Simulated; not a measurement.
BaBrF in space group P4/nmm (No. 129; Ba on 2c, Br on 2c, F on 2a) at seven volumes, plane-wave PAW PBE, shape and atoms relaxed at each. One row is withheld.

| V (Å³/atom) | P (GPa) | gap on the k-mesh (eV) |
|---|---|---|
| 23.769 | 4.32 | 4.72 |
| 24.553 | 2.61 | 4.77 |
| 25.337 | 1.19 | 4.83 |
| 26.120 | 0.00 | 4.87 |
| 26.904 | ? | ? |
| 27.687 | -1.66 | 4.94 |
| 28.471 | -1.82 | 4.87 |

Question: Fit the shown pressures and predict the withheld one.

Answer: P = (3/2)B₀(x^(7/2) − x^(5/2))[1 + (3/4)(B′ − 4)(x − 1)] with x = (V₀/V)^(2/3). Least squares on the six rows gives V₀ = 26.136 Å³/atom, B₀ = 32.1 GPa, B′ = 7.78. At V = 26.904, x = 0.9809 and P = -0.83 GPa. The run itself gave -0.95 GPa. The last row strains the fit: from 27.687 to 28.471 Å³/atom the c axis jumps from 7.85 to 8.17 Å while a shrinks from 4.60 to 4.57 Å, so the layers are being pulled apart rather than the crystal stretched evenly. One smooth equation of state doesn't describe that, and the fitted B₀ and B′ shouldn't be read as the crystal's values at equilibrium.

Question: Do the same for the gap.

Answer: A parabola in y = ln(V/V₀) gives E_g = 4.88 + (1.0)y + (-9)y² eV; at y = 0.0290 that is 4.90 eV. The run gave 4.91 eV. The curvature leans on the last row too, where the gap falls as the layers separate.

The workflow started from an entry of the Crystallography Open Database (COD). Whether it is the stable phase at ambient conditions was not checked. The cell was relaxed with PBE under the symmetry of its start; whether a distortion lowers the energy is not shown. Scalar-relativistic: spin–orbit coupling is off unless named, which matters more the heavier the elements.

Potentials: the later of the program's two PAW sets.
